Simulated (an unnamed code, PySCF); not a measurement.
**Question.** A design asks for mean static polarisability 54 to 79 bohr³ (PBE/def2-TZVPD, PySCF); atomisation energy De 51 to 73 kcal/mol (CCSD(T)/CBS(def2-TZVPPD,def2-QZVPPD), the unnamed code); dipole moment 3.3 to 5 D (PBE/def2-TZVPD, PySCF). Which of the computed substances qualify?

**Answer.** This is not unique; one that fits is 

```tsv
substance	mean static polarisability	atomisation energy De	dipole moment	conditions
AgI (SMILES [Ag][I])	71.4 bohr³	61.6 kcal/mol	4.31 D	gas phase, geometry B3LYP-D3(BJ)/def2-TZVP; geometry B3LYP-D3(BJ)/def2-TZVP (unnamed code). Frozen core, no spin-orbit coupling
```

Stability and synthesis are not judged here.
